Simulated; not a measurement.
KLuS₂:
```cif
data_K3Lu3S6
_chemical_formula_sum 'Lu3 K3 S6'
_space_group_name_H-M_alt 'R-3m :H'
_space_group_IT_number 166
_space_group_name_Hall '-R 3 2"'
_cell_length_a 3.90898
_cell_length_b 3.90898
_cell_length_c 21.71087
_cell_angle_alpha 90.000
_cell_angle_beta 90.000
_cell_angle_gamma 120.000
loop_
_atom_site_label
_atom_site_type_symbol
_atom_site_symmetry_multiplicity
_atom_site_Wyckoff_symbol
_atom_site_fract_x
_atom_site_fract_y
_atom_site_fract_z
_atom_site_occupancy
Lu1 Lu 3 b 0.00000 0.00000 0.50000 1
K1 K 3 a 0.00000 0.00000 0.00000 1
S1 S 6 c 0.00000 0.00000 0.23341 1
```
(The calculation used a cell of 4 atoms; values per cell refer to that cell.)

Relaxed at zero pressure with PBEsol in a plane-wave PAW code.

Task: The volume is lowered by 6 % and shape and atoms relax at that volume. What pressure results, and how do the axes share the change?

Result: 3.5 GPa; a -1.9 %, b -1.9 %, c -2.3 %; the energy rises by 15 meV/atom.

Task: The gap sampled on the k-mesh is 2.10 eV before. And after?

Result: 1.90 eV.

Task: Give the new structure.

Result: 
Space group R-3m, hexagonal axes (No. 166); a = 3.834 Å, b = 3.834 Å, c = 21.215 Å, α = 90.00°, β = 90.00°, γ = 120.00°

| atom | site | symmetry | x | y | z |
|---|---|---|---|---|---|
| Lu | 3b | -3m | 0.0000 | 0.0000 | 0.5000 |
| K | 3a | -3m | 0.0000 | 0.0000 | 0.0000 |
| S | 6c | 3m | 0.0000 | 0.0000 | 0.2351 |

The phase is kept; no other phase was compared at this pressure.

The workflow started from an entry of the Crystallography Open Database (COD, 301 K). Whether it is the stable phase at ambient conditions was not checked. Symmetry was held in the PBEsol relaxation; of distortions, only those at the zone centre were tested. Spin–orbit coupling is left out wherever it is not named.

Potentials: the later of the program's two PAW sets.
